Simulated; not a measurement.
## Run record: phonons of ThP (Fm-3m)

Computed with PBEsol, all-electron LAPW, scalar-relativistic; not a measurement.

The atoms were relaxed beforehand by PAW in this fixed cell.

Launched as:

```sh
dft run input.yaml --threads 1 --pin off --max-ram 3072MiB --backend cpu --events-out ev --progress --plain --runs-dir out
```

Input:

```yaml
crystal:
  lattice:
    - [0.0, 2.912, 2.912]
    - [2.912, 0.0, 2.912]
    - [2.912, 2.912, 0.0]
  atoms:
    - { symbol: Th, position: [0.5, 0.5, 0.5] }
    - { symbol: P, position: [0.0, 0.0, 0.0] }
kpoints:
  mp_grid: { grid: [10, 10, 10] }
scf:
  occupations: { method: fermi_dirac, width: 0.1 }
hamiltonian:
  xc: pbesol
  pseudopotentials: { kind: all_electron, lapw: { basis_error: 0.001 } }
phonons:
  qmesh: [2, 2, 2]
  qpath:
    path:
      - [0.0, 0.0, 0.0]
      - [0.5, 0.0, 0.5]
      - [0.625, 0.25, 0.625]
      - [0.375, 0.375, 0.75]
      - [0.0, 0.0, 0.0]
      - [0.5, 0.5, 0.5]
      - [0.5, 0.25, 0.75]
      - [0.5, 0.0, 0.5]
    npoints: 6
  temperatures: { t_min: 0, t_max: 1000, t_step: 100 }
```

Output (shortened where marked):

```
Warning: RAYON_NUM_THREADS=1 ignored (pool sized by the plan → 1); use --threads N
LAPW: plane waves up to 6.784 Å⁻¹, error target 1.0e-3 eV per atom; small_component_spin mean_spin; P in spheres of 1.256 Å, 13 of its electrons in bands, Dirac shells []; Th in spheres of 1.569 Å, 30 of its electrons in bands, ...
Engine: dft, x86_64-unknown-linux-gnu
Pseudopotentials: kind: all_electron
Pseudopotential: Th, LAPW, valence charge 30, lapw/all_electron/scalar/gaussian/Th, Koelling and Harmon's equation, gaussian nucleus
Pseudopotential: P, LAPW, valence charge 13, lapw/all_electron/scalar/gaussian/P, Koelling and Harmon's equation, gaussian nucleus
Functional definition: PBEsol
  exchange = pbesol_x
  correlation = pbesol_c
Crystal: 4 atoms, lattice volume = 98.772 Å³
Basis set: ecut = 175.35781200832156 eV, 513 PW (Γ), FFT grids on a1, a2, −a1+a2+a3, exchange–correlation at level 2
Bands: 52, of which v1, the nominal top of the filled ones, is band 43 counted from 1 (42 counted from 0)
Symmetry: 32 space group operations
k-points: 63 of 500
Non-local potential: Th, projectors of the file, none
Non-local potential: P, projectors of the file, none
[... 112 lines left out ...]
  ASR residual: 1.373e-4 → 0.000e0 eV/Å²; symmetrization residual: 2.099e-4 eV/Å²
  largest component of a force at the reference: 1.2e-30 eV/Å
  ASR residual per site (eV/Å²): 8.49e-5 1.37e-4
  Γ frequencies (cm⁻¹): 0.00 0.00 0.00 281.59 281.59 281.59
--- Phonons (by wavevector): 3 wavevectors in 2 supercells ---
  supercell 1 (2 cells, vectors [1, 0, 0], [0, 1, -1], [0, 0, 2] in multiples of the cell's): 2 displaced members by 0.01 Å; free energy -1456843.562373 eV; taken off its force constants: by the sum rule 3.0e-4, by the ...
  symmetry images taken by strict's conditions (phonons.symmetry_images: auto; settled by no image being taken that strict refuses)
  supercell 2 (2 cells, vectors [1, 0, 0], [0, 1, 0], [0, 0, 2] in multiples of the cell's): 2 displaced members by 0.01 Å; free energy -1456843.562373 eV; taken off its force constants: by the sum rule 1.4e-4, by the ...
  symmetry images taken by strict's conditions (phonons.symmetry_images: auto; settled by no image being taken that strict refuses)
  q = [0.0000, 0.0000, 0.0000] (star 1, supercell 1; hermiticity 9.14e-51, symmetrization 4.93e-5): -0.00 -0.00 0.00 281.59 281.59 281.59
  q = [0.0000, 0.0000, -0.5000] (star 4, supercell 2; hermiticity 1.18e-16, symmetrization 4.28e-16): 94.65 94.65 107.45 266.37 266.37 292.71
  q = [0.0000, -0.5000, -0.5000] (star 3, supercell 1; hermiticity 1.75e-16, symmetrization 3.79e-16): 78.26 78.26 95.40 266.11 266.11 267.44
  joined force constants: q→R imaginary residual 3.71e-17
  density of states and harmonic sums: on the 18×18×18 q-mesh, interpolated from the force constants of a 2×2×2 supercell (no non-analytic term)
  largest difference from the sums on the solved wave vectors: F 8.86e-2 eV, S 1.21e-4 and C_V 3.23e-5 eV/K
```

The run converged.

Zone-centre phonons:

Harmonic phonons of a crystal by Kohn-Sham DFT at the given cell, standard atomic masses, acoustic sum rule imposed; negative wavenumbers are unstable modes; optical zone-centre levels upwards with Mulliken labels, activity, and the element with most of the kinetic energy.

- Point group: m-3m

| number | phonon wavenumber (cm⁻¹) | label | infrared | raman | lead element |
| --- | --- | --- | --- | --- | --- |
| 1 | 281.6 | T1u | yes | no | P |

Phonons on the q mesh:

One row a degenerate set, branches counted upwards.

- Unstable phonons: no

```csv
point,q a (r.l.u.),q b (r.l.u.),q c (r.l.u.),branch,phonon wavenumber (cm⁻¹),degeneracy
Gamma,0,0,0,4,281.6,3
L,0.5,0,0,1,94.6,2
L,0.5,0,0,3,107.4,1
L,0.5,0,0,4,266.4,2
L,0.5,0,0,6,292.7,1
X,0.5,0.5,0,1,78.3,2
X,0.5,0.5,0,3,95.4,1
X,0.5,0.5,0,4,266.1,2
X,0.5,0.5,0,6,267.4,1
```

### Harmonic thermodynamics

Sums over wave vectors interpolated from the q mesh.

- Zero point energy: 33.35 meV/atom

| temperature (K) | phonon heat capacity (k_B/atom) | phonon entropy (k_B/atom) | phonon free energy (meV/atom) |
| --- | --- | --- | --- |
| 100 | 1.794 | 1.46 | 28.38 |
| 200 | 2.55 | 2.989 | 8.83 |
| 300 | 2.781 | 4.075 | -21.85 |
| 400 | 2.873 | 4.889 | -60.63 |
| 500 | 2.917 | 5.536 | -105.6 |
| 600 | 2.942 | 6.07 | -155.7 |
| 700 | 2.957 | 6.525 | -210 |
| 800 | 2.967 | 6.92 | -268 |
| 900 | 2.974 | 7.27 | -329.2 |
| 1000 | 2.979 | 7.584 | -393.2 |

Keep in mind: responses of metals move with mesh and smearing; no spin-orbit coupling on heavy atoms; activity by symmetry alone, a metal screens infrared modes; coarse q mesh.

Cost: 6.3 min on 1 thread of Intel(R) Xeon(R) 6975P-C (Granite Rapids), with other jobs on the host, peak memory 0.89 GiB.
